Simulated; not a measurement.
SiBCN in space group R3m (No. 160; B on 3a, N on 3a, Si on 3a, C on 3a), the unnamed program at the PBEsol level (PAW). The conduction-band minimum lies at F, with 3 equivalent valleys. Second derivatives d²E/dk² of the lowest band at one valley (eV·Å²), along Cartesian directions:

```json
[
 {"direction": "[100]", "d²E/dk²": "20.59"},
 {"direction": "[010]", "d²E/dk²": "23.44"},
 {"direction": "[001]", "d²E/dk²": "22.54"},
 {"direction": "[110]", "d²E/dk²": "19.54"},
 {"direction": "[101]", "d²E/dk²": "14.43"},
 {"direction": "[011]", "d²E/dk²": "18.88"}
]
```

Question: Find the principal effective masses, the density-of-states mass and the conductivity mass.

Answer: Off-diagonal terms follow from H_xy = H[110] − (H_xx + H_yy)/2, and m*/mₑ = 7.620 eV·Å² over each eigenvalue: 0.26, 0.31, 0.61. One valley's DOS mass (m₁m₂m₃)^(1/3) = 0.37, conductivity mass 3/(Σ 1/mᵢ) = 0.34 mₑ.

Question: What effective density of states Nc follows at 300 K for parabolic valleys?

Answer: Nc = 2.509e19 × 3 × (0.37)^(3/2) ≈ 1.7e19 cm⁻³.

Question: With the computed static dielectric constant 10.9 (mean of the diagonal), estimate a hydrogenic donor's binding energy and radius.

Answer: E = 13.606 eV × 0.34/10.9² ≈ 39 meV; a = 0.529 Å × ε/m* ≈ 17 Å. Semilocal masses tend to be too small where the gap is.

The start of the workflow was typed in or built on a structure type; neither database checked (COD, Materials Project) lists it. Whether it is the stable phase at ambient conditions was not checked. The cell was relaxed with PBEsol under the symmetry of its start; of distortions, only those at the zone centre were tested. The volume moved by -19 % from the start of the relaxation.

Potentials: the earlier of the program's two PAW sets. The files were generated under PBE; for other functionals the program regenerates the frozen cores, and for LDA and PBEsol the local potential too.
